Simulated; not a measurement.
Computed with DFT PBE, scalar-relativistic, plane waves, PAW. All cells share a 420 eV cutoff and Γ-centred k meshes spaced at most about 0.3 Å⁻¹ (about 0.25 or finer for metals, 2π included). Cells run with spin keep no moment; the others have no spin polarisation.

All energies are static (0 K, no zero-point motion).

Two forms of InNiSnSe were relaxed alike.

A.

Space group P4/mmm (No. 123). a = 3.906 Å, b = 3.906 Å, c = 5.826 Å, α = 90.00°, β = 90.00°, γ = 90.00°
```tsv
atom	site	symmetry	x	y	z
In	1a	4/mmm	0.0000	0.0000	0.0000
Ni	1b	4/mmm	0.0000	0.0000	0.5000
Sn	1d	4/mmm	0.5000	0.5000	0.5000
Se	1c	4/mmm	0.5000	0.5000	0.0000
```

B.

Space group P4/nmm:1 (No. 129). a = 4.264 Å, b = 4.264 Å, c = 9.612 Å, α = 90.00°, β = 90.00°, γ = 90.00°
```json
{"atom": "In", "site": "2c", "symmetry": "4mm", "x": "0.0000", "y": "0.5000", "z": "0.7178"}
{"atom": "Ni", "site": "2b", "symmetry": "-4m2", "x": "0.5000", "y": "0.5000", "z": "0.5000"}
{"atom": "Sn", "site": "2a", "symmetry": "-4m2", "x": "0.0000", "y": "0.0000", "z": "0.0000"}
{"atom": "Se", "site": "2c", "symmetry": "4mm", "x": "0.5000", "y": "0.0000", "z": "0.6362"}
```

Task: Which form is favoured at zero pressure, and by what margin per atom?

Result: B is lower, by 27 meV/atom. A has space group P4/mmm (No. 123), 22.2 Å³/atom and no gap on its mesh; B has space group P4/nmm (No. 129), 21.8 Å³/atom and no gap. Counting In, Ni or Sn atoms around Se (for each partner element, those within 1.25 times its shortest distance or 1.15 times the sum of covalent radii, where it is the nearest in units of that sum or under 1.3; a plus sign parts groups by distance over the sum of covalent radii), A has Se 6 and B has Se 4+5. Both come from invented guesses. The lowest form computed isn't among them: it has space group P2_1/m (No. 11), 22.3 Å³/atom and lies 70 meV/atom below the best shown.

The k mesh leaves some 4 meV/atom of noise in the energy of each metallic cell. In P4/mmm an odd number of electrons in the primitive cell allows no gap without spin; a larger cell or a magnetic state could open one. No Hubbard U is applied to the 3d shell of Ni. Cells relaxed within their symmetry can be saddle points. Some structure types and database cells were kept out of the candidates from the start, so a known form may be missing.
